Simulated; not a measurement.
CuAu-type PaZn

Level of theory: DFT, LDA, scalar-relativistic, collinear spin; plane waves to 420 eV with PAW datasets, Γ-centred 10×10×8 mesh, 0.05 eV Gaussian smearing; PAW files: the program's generated set soft_2.

```
CELL_PARAMETERS angstrom
2.93818 0.00000 0.00000
0.00000 2.93818 0.00000
0.00000 0.00000 4.39364
ATOMIC_POSITIONS crystal
Pa 0.00000 0.00000 0.00000
Zn 0.50000 0.50000 0.50000
```

The start was a prototype's sites filled with these elements, not a measured cell.

Magnetic state: non-magnetic, site spin moments none.

The cell above was scaled in volume, and shape and atoms were relaxed at each volume within its symmetry. Energies are counted from the cell above.

The cell is relaxed to zero pressure at this level.

| V (Å³/atom) | ΔE (meV/atom) | P from the stress (GPa) |
| --- | --- | --- |
| 18.206 | 10.01 | 4.44 |
| 18.586 | 2.31 | 2.04 |
| 18.965 | 0.00 | -0.03 |
| 19.344 | 2.45 | -2.02 |
| 19.724 | 9.47 | -3.81 |

**Question.** Do the energies and the pressures agree? Compare −ΔE/ΔV between neighbouring points (1 meV/Å³ = 0.1602 GPa) with the mean of their pressures.

**Answer.** 
| interval (Å³/atom) | −ΔE/ΔV (GPa) | mean P (GPa) |
| --- | --- | --- |
| 18.21 to 18.59 | 3.3 | 3.2 |
| 18.59 to 18.96 | 1.0 | 1.0 |
| 18.96 to 19.34 | -1.0 | -1.0 |
| 19.34 to 19.72 | -3.0 | -2.9 |
They differ by 0.05 GPa at most.

**Question.** What do the two routes give for V0, B0 and B0′?

**Answer.** A third-order Birch–Murnaghan fit of the energies: V0 = 18.95 Å³/atom, B0 = 103 GPa, B0′ = 3.3. A polynomial of P in ln V, with B = −dP/d ln V at P = 0: V0 = 18.95 Å³/atom, B0 = 101 GPa, B0′ = 3.6.

B0·V0 = 103.1 GPa × 18.95 Å³ = 12.20 eV/atom sets the scale: near the minimum ΔE ≈ ½ B0 V0 x², with x = V/V0 − 1, and a pressure of 1.0 GPa squeezes the volume by about 1 %. At the ends of the curve: x = −3.9 % predicts 9.5 meV/atom and the run gives 10.0; x = +4.1 % predicts 10.1 meV/atom and the run gives 9.5. The lopsidedness is anharmonic: atoms resist being pushed together more than being pulled apart.

Spin–orbit coupling, which matters for such heavy elements, is left out. The run wasn't fully tested for a lower electronic state. The starting moments died out; a magnetic state reached from other starts isn't excluded. The run is a metal.

Timing: 5 of the runs behind this (inputs of 2 atoms) took 10 to 22 s of wall time each (median 18 s), on 4 threads (processor not recorded). The program was a development build.
